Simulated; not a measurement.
Task: AlN (rock salt, Fm-3m) is relaxed with the unnamed program at the PBE level (PAW). What lattice parameters of the conventional cell result?

Result: a = 4.070 Å.

Task: Is it a metal or does it have a gap at this level?

Result: A gap of 4.44 eV, indirect.

This is a known high-pressure phase of the composition, computed here at zero pressure and temperature. Symmetry was held in the PBE relaxation; its stability against distortions is not shown here.

Potentials: the earlier of the program's two PAW sets.
